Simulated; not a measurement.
Problem. GePt in space group Pnma (No. 62; Ge on 4c, Pt on 4c) is relaxed with DFT-r²SCAN with PAW potentials. What lattice parameters of the conventional cell result?

Solution. a = 5.775 Å, b = 3.720 Å, c = 6.110 Å.

Problem. Give the free coordinates with the occupied sites.

Solution. In one choice of origin and axes:

| atom | site | symmetry | x | y | z |
|---|---|---|---|---|---|
| Ge | 4c | .m. | 0.1866 | 0.2500 | 0.4125 |
| Pt | 4c | .m. | 0.0027 | 0.7500 | 0.1932 |

Problem. Is it a metal or does it have a gap at this level?

Solution. No gap at this level.

The cell was relaxed with r²SCAN under the symmetry of its start. The run is not spin-polarised. Scalar-relativistic: spin–orbit coupling is off unless named, which matters more the heavier the elements.

Potentials: the later of the program's two PAW sets.
